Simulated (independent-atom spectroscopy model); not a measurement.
## BaZnAsF: photoelectron survey

Material: BaZnAsF, density 5.54 g/cm³ (from a DFT-relaxed cell). Simulated without chemical shifts from Dirac-Slater cross sections, dipole angular factors and TPP-2M paths; analyser transmission is flat. The TPP-2M gap parameter is set to 0, which shortens the paths if the solid is an insulator. Listed are full shells bound by more than 14 eV, with kinetic energy above 150 eV and area above 1 % of the strongest (a doublet is listed only if both partners pass the cuts on binding and kinetic energy, and then whole if its stronger partner passes 1 %); Auger lines and the 2s levels of N, O and F are left out, and shallow levels are bands in real solids.

Conditions: photon energy 1486.7 eV, 90° between source and analyser.

```csv
binding energy (eV),assignment,relative intensity
14.8,Ba 5p3/2,3.1
17.0,Ba 5p1/2,1.5
30.3,Ba 5s,1.7
41.7,As 3d,12.1
88.6,Zn 3p3/2,13.4
89.9,Ba 4d5/2,23.7
91.4,Zn 3p1/2,6.9
92.6,Ba 4d3/2,16.5
139.8,Zn 3s,7.9
141.2,As 3p3/2,18.8
146.2,As 3p1/2,9.7
178.6,Ba 4p3/2,19.0
192.0,Ba 4p1/2,9.2
204.7,As 3s,9.7
253.5,Ba 4s,7.9
685.4,F 1s,22.4
780.5,Ba 3d5/2,100.0
795.7,Ba 3d3/2,67.8
1021.8,Zn 2p3/2,58.5
1044.9,Zn 2p1/2,29.0
1063.0,Ba 3p3/2,34.4
1137.0,Ba 3p1/2,13.8
1196.2,Zn 2s,14.9
1293.0,Ba 3s,7.8
```

**Question.** How do the shares of the listed intensity compare with the atomic fractions?

**Answer.** Ba: 60.1 % of the intensity, 25.0 % of the atoms; Zn: 25.6 % of the intensity, 25.0 % of the atoms; As: 9.8 % of the intensity, 25.0 % of the atoms; F: 4.4 % of the intensity, 25.0 % of the atoms. Subshell cross sections and mean free paths differ from peak to peak.
